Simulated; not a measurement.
Values for one crystal, relaxed and computed with an electronic-structure code at the r²SCAN level (PAW); other levels are named.

* **Volume per atom**: 18.14 Å³
* **Electronic character**: metallic (no gap)
* **Density of states at the Fermi level**: 0.33 states/eV per atom (mean over ±0.08 eV)
* **Mechanical stability**: unstable (C has a negative eigenvalue)
* **Formation energy from the elements (no fitted shifts)**: 0.50 eV/atom
* **Pressure derivative B′**: 3.9
* **Elastic constants (relaxed ions, GPa)**: C11 = 335, C12 = 25.2, C44 = -4.1

Question: Which compound is it?
A. TiAl, L1₀ or tetragonal B2
B. AlRu, Cmcm (Al on 4c, Ru on 4c)
C. TaAl, rock salt
D. CoW, rock salt

Answer: C, TaAl, rock salt

Space group Fm-3m (rock salt). The start of the workflow was typed in or built on a structure type; neither database checked (COD, Materials Project) lists it. It is a hypothetical structure. Symmetry was held in the r²SCAN relaxation. No spin polarisation was allowed. Its formation energy is positive at this level, so it is unstable against the elements, and its slightly negative C44 makes it unstable to shear as computed. As this level gives no gap, shear constants depend on the k-mesh and smearing (Fermi–Dirac, 0.1 eV here). The references are the lowest solids computed at this level, not always the standard phases. Spin–orbit coupling is left out wherever it is not named.

Potentials: the earlier of the program's two PAW sets. The files were generated under PBE; for other functionals the program regenerates the frozen cores, and for LDA and PBEsol the local potential too.
